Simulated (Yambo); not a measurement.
Material: ZnO (zinc blende, space group F-43m, No. 216); a = b = c = 3.1722 Å, α = β = γ = 60.00° (2 atoms in the cell). Cell and atoms were relaxed with LDA from Materials Project entry mp-1986, within its symmetry.

With LDA (Quantum ESPRESSO, PseudoDojo norm-conserving, 84 Ry, no spin-orbit coupling), the gap between the mesh's edge points (Γ → Γ) is 0.766 eV.

What does a G0W0 run in Yambo give for it (6×6×6 Γ-centred k mesh, bands 5 to 61 and a 10 Ry block in the screening, 61 bands in G with the Bruneval-Gonze terminator, plasmon pole fitted at 27.2 eV)?

The correction is 1.637 eV, giving 2.404 eV, 3.1 times the LDA value.  Nearest settings tried, and what they do to the gap: 40 bands in W, 40 bands in G: +69 meV. Not varied: block, mesh. So the settings aren't converged at that level. Oxides, nitrides and fluorides with a shallow 3d shell are known to need far more bands and larger blocks. 

This is not the ordinary phase of the substance.
